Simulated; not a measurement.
Alloying Pt with Ni

The calculation used DFT PBE, scalar-relativistic, plane waves, PAW.

The relaxed crystal:

```
Pt
1.0
     3.97011   -3.97011    0.00000
     3.97011    0.00000    3.97011
     0.00000   -3.97011    3.97011
Pt
8
Cartesian
  1.9851 -1.9851 0.0000
  1.9851 -3.9701 1.9851
  3.9701 -1.9851 1.9851
  3.9701 -3.9701 3.9701
  0.0000 0.0000 0.0000
  0.0000 -1.9851 1.9851
  1.9851 0.0000 1.9851
  1.9851 -1.9851 3.9701
```

Ni takes some of the 8 Pt sites (atoms counted from 1 in the order above); cell and atoms are relaxed within the symmetry of each ordered start. In these cells symmetry holds every atom in place, which can leave the energies too high. The mixing energy is per mixed site over the two end members in this structure and cell, which needn't be the stable phases, so a gain doesn't show that the mixture is stable. These are small ordered cells, not random alloys.

Spin–orbit coupling is left out, which can shift energies with elements as heavy as these.

End members: Pt at 15.64 Å³/atom and Ni at 10.88 Å³/atom.

**Question.** Do Pt and Ni mix with a gain or a cost in energy here?

**Answer.** With a gain in all cells computed: -46.1 meV/site at x = 0.500 (sites 3 5 7 8).

**Question.** How well does Vegard's rule hold for the volume?

**Answer.** The excess over the straight line is +2.63 % at x = 0.500.

Cost: 3 runs of about 13 core-minutes in all, on Arm Neoverse N1 (shared hosts).